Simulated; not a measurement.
## A decomposition energy, worked out: CsTl2H3

The calculation used DFT PBE, scalar-relativistic, plane waves, PAW. Settings: cutoff 420 eV, Γ-centred meshes spaced at most about 0.3 Å⁻¹, and about 0.25 Å⁻¹ or finer for metals (2π included), Gaussian smearing. No spin polarisation.

Energies over the elements count from the elements' standard structures at the same level (H₂ as a molecule), with no fitted energy shifts.

Temperature and zero-point effects are left out. Spin–orbit coupling, which can matter for Tl, is left out. With hydrogen, zero-point motion can shift formation energies by some tens of meV/atom.

A trial structure of CsTl2H3 (reached from: YbCo3B2 type (P6/mmm); relaxed: space group P6/mmm (No. 191), a = 6.619 Å, c = 3.683 Å) has a formation energy of 0.321 eV/atom. At its composition the lowest mixture among the elements and 1 reference phase computed alike (others may be missing) consists of these:

```json
{"phase": "Tl (solid)", "source": "element", "ΔE_f (eV/atom)": "-0.001"}
{"phase": "H2 (gas)", "source": "element", "ΔE_f (eV/atom)": "0.000"}
{"phase": "CsH (Fm-3m)", "source": "textbook type", "ΔE_f (eV/atom)": "-0.161"}
```

The lowest database cell of Tl (-0.001) lies slightly below the reference, hence the non-zero entry.

Q: Write the balanced decomposition and find its energy per atom, per formula unit and per mole of formula units.

A: Balancing Cs, Tl and H gives CsTl2H3 → 2 Tl + H2 + CsH. The left side holds 6 atoms, and the products take 2/6 (Tl), 2/6 (H2) and 2/6 (CsH) of them. The mixture therefore lies at 2/6 × (-0.001) + 2/6 × (0.000) + 2/6 × (-0.161) = -0.054 eV/atom. The reaction energy is -0.054 − (0.321) = -0.375 eV/atom. Times 6 atoms that is -2.250 eV per CsTl2H3, and times 96.485 it is -217 kJ per mole of CsTl2H3. Decomposition is downhill, so the trial structure is unstable against this mixture. Entropy of the gas would favour the products further at finite temperature.
